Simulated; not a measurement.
What DFT gives for ThB6

```
B Th
1.0
     4.03470   -0.01911    0.00152
    -0.01911    4.03510    0.01461
     0.00152    0.01461    4.02357
B Th
6 1
Direct
  0.22011 0.49882 0.47345
  0.48756 0.21873 0.46168
  0.80492 0.48966 0.46780
  0.48858 0.84999 0.52470
  0.50335 0.52072 0.20051
  0.51948 0.51659 0.82947
  0.02013 0.00251 0.00206
```

Method: PBE, no spin polarisation; PAW, plane waves to 420 eV, 5×5×5 (shifted by 0.5, 0.5, 0.5 steps) mesh, fermi-dirac occupations (width 0.1 eV), atoms fixed.

Charges: Bader charges in e: Th +1.96, B -0.70 to +0.24. In the mean Th gives up most and B takes most.
Formation energy: -0.25 eV an atom against the elements' usual phases (free molecules for gases, crystals otherwise, with no correction for O₂ or N₂), so it is bound against them; other compounds may still compete. Relaxing would lower it.
Electronic structure: It is a metal, with about 1.5 states/eV a cell as the mean within 0.25 eV of the Fermi level, mostly B p (42 %), Th f (33 %) and Th d (19 %).
Stress: The pressure is 18.3 GPa (compression positive), so with the atoms held at these fractions the cell would first expand; the forces are large, so a full relaxation may end otherwise. The principal stresses 10.2, 17.1, 27.5 GPa differ, so its shape would change too.
Forces: The largest is on B6: 5.70 eV/Å, components (-0.19, 0.51, -5.67). It makes 173° with the line to a nearest neighbour, B5 at 1.49 Å, pointing away from it.

Origin: a known structure type with other elements, at an estimated volume, so it need not be a known compound. Caveats: the k mesh is coarse if the cell is a metal; atoms or cell far from equilibrium.

The run behind this (7 atoms in its input) took 2.2 min (wall time) on one thread (processor not recorded). The program was a development build.
